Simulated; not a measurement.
**Structures of GaSi2: which is lowest?**

Plane-wave DFT with scalar-relativistic PAW potentials, cutoff 420 eV, Γ-centred meshes chosen by cell and gap, Gaussian smearing with energies taken to zero width. Every cell was relaxed (cell and atoms) in a run of its own, within the symmetry of its start. Functional: PBEsol.

Relaxed structures (starts from databases or built by putting these elements on another compound's sites):
A. P6/mmm, 3 atoms in the computed cell, a = 4.527 Å, c = 2.631 Å; sites (symmetry × multiplicity) Ga 6/mmm × 1, Si -6m2 × 2; start: built
B. P4/mmm, 3 atoms in the computed cell, a = 2.591 Å, c = 7.260 Å; sites (symmetry × multiplicity) Ga 4/mmm × 1, Si 4mm × 2; start: built

Problem. Rank them by energy. Could pressure change the order?

Solution.
```csv
structure,group,E − E(lowest) (meV/atom),V (Å³/atom),gap on mesh (eV)
A,P6/mmm,0.0,15.57,0.00
B,P4/mmm,15.1,16.24,0.00
```

A is lowest, 15 meV/atom under B. The lowest is also the densest of these, so pressure wouldn't bring one of the others in at first order. Other structures may lie lower than all of these, and vibrations aren't counted.

Timing: of two timed runs behind this (PBEsol cell relaxation; inputs of 3 atoms), the shorter needed 43 s of wall time and the longer 96 s, on one thread of Arm Neoverse N1 or Arm Neoverse V1. The hosts were shared with other jobs. The program was a development build.
